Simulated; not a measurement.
# Property card for ZrCl$_{4}$

ZrCl4:
```xyz
10
Lattice="6.1440 0.0000 0.0000 0.0000 7.1468 0.0000 -1.9956 0.0000 5.7380" Properties=species:S:1:pos:R:3 pbc="T T T"
Zr    -1.4967     5.9393     4.3035
Zr    -0.4989     1.2075     1.4345
Cl     4.5098     2.6658     0.0546
Cl    -0.3615     4.4810     5.6834
Cl     0.6364     2.6658     2.8144
Cl     3.5120     4.4810     2.9236
Cl     0.4517     6.3563     2.8459
Cl     3.6967     0.7905     2.8922
Cl     4.6945     6.3563     0.0232
Cl    -0.5461     0.7905     5.7149
```

Space group P2/c (No. 13); conventional cell a = 6.144 Å, b = 7.147 Å, c = 6.075 Å, α = γ = 90.00°, β = 109.18°.

Method: plane-wave PAW LDA. The cell and atoms are relaxed at this level. Other levels are named where they apply.

Cell and energy:

```yaml
volume_per_atom: 25.20 Å³
density: 3.07 g/cm³
Formation energy from the elements (no fitted shifts): -1.77 eV/atom
```

Electronic structure:

```yaml
band_gap: 3.34 eV (indirect)
valence_band_maximum: at Γ
conduction_band_minimum: off the standard path, at k = (0.365, 0.000, -0.490) in fractions of the reciprocal vectors
smallest_direct_gap_on_the_standard_path: 3.37 eV
electron_effective_mass: 1.4, 3.2, 5.1 mₑ (principal values)
hole_effective_mass: 0.93, 1.0, 7.7 mₑ (principal values)
```

Mechanics:

```yaml
Bulk modulus (Birch–Murnaghan fit): 14.4 GPa
Pressure derivative B′: 9.7
```

The workflow started from a Materials Project entry (that database holds measured and hypothetical structures alike); the Crystallography Open Database files this formula in space group No. 13, but the cells were not matched. Its standing as an ambient phase is unchecked. The LDA relaxation kept the symmetry of its start; whether a distortion lowers the energy is not shown. No spin polarisation was allowed. A crystal of weakly bound chains computed without a dispersion correction: the cell and the soft elastic constants depend strongly on that. The references are the lowest solids computed at this level, not always the standard phases (solids in place of the gases). Spin–orbit coupling is left out wherever it is not named.

Potentials: the earlier of the program's two PAW sets. The files were generated under PBE; for other functionals the program regenerates the frozen cores, and for LDA and PBEsol the local potential too.
